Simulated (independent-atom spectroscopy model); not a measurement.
# Electron backscattering and penetration of Nb₅Ga₄

Material: Nb₅Ga₄, density 8.214 g/cm³ (from a DFT-relaxed cell). Monte Carlo simulation with 6000 electron tracks, free-atom Dirac elastic cross sections and the Joy-Luo stopping power; no straggling, secondaries or channelling.

Beam tilt 30° from the normal.

```
beam (keV)  backscatter coefficient  mean exit energy / beam energy  depth holding 99 % of tracks (nm)  median deposition depth (nm)  radius holding 90 % of exits (nm)
         5                     0.39                            0.72                                120                            35                                 66
         7                     0.38                            0.72                                200                            59                                110
        20                     0.38                            0.74                               1100                           320                                620
```

Run: 1.1 s of CPU time on 1 thread of Intel(R) Xeon(R) Processor @ 2.60GHz (shared host), peak memory 0.87 GiB.
